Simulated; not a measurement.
SnO2 (rutile, space group No. 136) at seven volumes, DFT-PBE with PAW potentials, shape and atoms relaxed at each. One row is withheld.

| V (Å³/atom) | P (GPa) |
|---|---|
| 11.445 | ? |
| 11.823 | 12.26 |
| 12.200 | 5.55 |
| 12.577 | 0.00 |
| 12.955 | -4.54 |
| 13.332 | -8.18 |
| 13.709 | -11.02 |

Task: Fit the shown pressures and predict the withheld one.

Result: P = (3/2)B₀(x^(7/2) − x^(5/2))[1 + (3/4)(B′ − 4)(x − 1)] with x = (V₀/V)^(2/3). Least squares on the six rows gives V₀ = 12.576 Å³/atom, B₀ = 166 GPa, B′ = 5.94. At V = 11.445, x = 1.0648 and P = 20.67 GPa. The run itself gave 20.32 GPa.

Space group P4_2/mnm (rutile). The PBE relaxation kept the symmetry of its start; phonons on a q-mesh show no instability. Spin–orbit coupling is left out wherever it is not named.

Potentials: the later of the program's two PAW sets.
